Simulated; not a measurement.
RuO₂ (rutile) was relaxed and computed twice (plane waves, PAW), once with PBE and once with r²SCAN.

```csv
,run 1,run 2
cell,"a = b = 4.4811 Å, c = 3.1086 Å, α = β = γ = 90.00°","a = 4.523 Å, b = 4.523 Å, c = 3.120 Å, α = 90.00°, β = 90.00°, γ = 90.00°"
ΔH_f (eV/atom),-1.15,-1.00
```

### Question
Which run used which functional?

### Answer
Run 1 is r²SCAN, run 2 is PBE.

All cells were relaxed under the symmetry of their starts (and spin orders); stability against distortions was not tested throughout. Rows with no word on spin ran without spin polarisation. Spin–orbit coupling is left out wherever it is not named.

Potentials: the earlier of the program's two PAW sets.

The program is a plane-wave DFT code.

Formation energies count from the lowest solids of the elements computed at the same level, not from gases.
